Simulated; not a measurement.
**Is this Na4TmSb stable against decomposition?**

Computed with DFT PBE, scalar-relativistic, plane waves, PAW, and for the lanthanide a 4f-in-core norm-conserving potential. Settings: cutoff 690 eV, Γ-centred meshes spaced at most about 0.3 Å⁻¹, and about 0.25 Å⁻¹ or finer for metals (2π included), Gaussian smearing. No spin polarisation.

Formation energies are uncorrected and refer to the elements' standard structures at the same level.

All energies are static (0 K, no zero-point motion). Spin–orbit coupling, which can matter for Sb, is left out.

The competitors are the elements and 5 reference phases of this chemical system (from databases or known types: Na3Sb, NaSb, Tm3Sb, Tm5Sb3, TmSb), relaxed at the same level; other known phases may be missing.

The candidate was reached from: TbHoAl4 type (F-43m).

Space group F-43m (No. 216). a = 8.861 Å, b = 8.861 Å, c = 8.861 Å, α = 90.00°, β = 90.00°, γ = 90.00°
```
atom  site  symmetry       x       y       z
  Na   16e       .3m  0.8752  0.3752  0.8752
  Tm    4a      -43m  0.0000  0.0000  0.0000
  Sb    4d      -43m  0.2500  0.2500  0.7500
```

Question: Where does it stand against these competitors?

Answer: Not stable. Its formation energy is 0.145 eV/atom. The lowest competing mixture at this composition is this:

| phase | space group | source | share of atoms | ΔE_f (eV/atom) |
| --- | --- | --- | --- | --- |
| Na | - | element | 0.6667 | -0.0014 |
| TmSb | Fm-3m (No. 225) | COD | 0.3333 | -1.087 |

The lowest database cell of Na (-0.0014) lies slightly below the reference, hence the non-zero entry.

The mixture lies at -0.363 eV/atom, and the candidate lies 0.51 eV/atom above it. The candidate matches no cell in the subsets of the Crystallography Open Database and the Materials Project at hand. A phase this far over the hull is unlikely to be made.

The lanthanide is trivalent by construction, without f bands, f moments or other valences. The reference runs of the other elements, and any phases without the lanthanide, used 420 eV, which shifts energies against them by under 10 meV/atom. The lanthanide's reference is the lowest of its hcp, dhcp and fcc cells.
